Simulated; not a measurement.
# Formation energy of ThMnGe (BaPtSb-type structure)

Method: PBEsol, scalar-relativistic; collinear spin; PAW, 420 eV, 8×8×8 k-mesh, Gaussian smearing of 0.05 eV; PAW files: the program's generated set soft_2.

The structure was built from a prototype; whether the compound forms in it isn't claimed.

It takes space group P-6m2 (No. 187, hexagonal). Conventional cell: a = 4.307 Å, b = 4.307 Å, c = 3.804 Å, α = 90.00°, β = 90.00°, γ = 120.00°. Th (site symmetry -6m2) is surrounded by 6 Mn at 3.13 Å and 6 Ge at 3.13 Å. Around Mn (site symmetry -6m2) lie 3 Ge at 2.49 Å. Ge (site symmetry -6m2) is surrounded by 3 Mn at 2.49 Å. (Shells end 15 % past the nearest neighbour.)

The elements were computed in their standard states with the same datasets, cutoff and functional (metals past bismuth relaxed, though not below 94.5 % of their measured volumes, the rest of the way estimated from pressure and bulk modulus). The compound's run is ferromagnetic, with site spin moments Mn 2.64 μB. Absolute energies hang on the potentials; compare differences alone.

Energy of the relaxed cell (3 atoms, smearing extrapolated to zero): -21179.346 eV. Elements, in eV/atom: Th -13056.138, Mn -3868.825, Ge -4253.497.

Task: What is the formation energy?

Result: [-21179.346 − (1 × -13056.138 + 1 × -3868.825 + 1 × -4253.497)] / 3 = -0.30 eV/atom, or -28 kJ per mole of atoms.

The value is for 0 K, without zero-point energy. A negative value shows stability against the elements alone, not against other compounds or structures.

Scalar-relativistic only: spin–orbit splittings of the heavy atoms' levels are missing. The run wasn't fully tested for a lower electronic state. Site moments are of spin, integrated over atomic spheres. No antiparallel order was tried.

Timing: a run of the calculation behind this (3 atoms in its input, 2 SCF iterations) took 32 s (wall time) on 4 threads of Arm Neoverse V1. Launch command: `dft run input.yaml --threads 4 --pin off --max-ram 4096MiB --backend cpu --events-out ev --progress --plain --runs-dir out`. The host was shared with other jobs. The program was a development build.
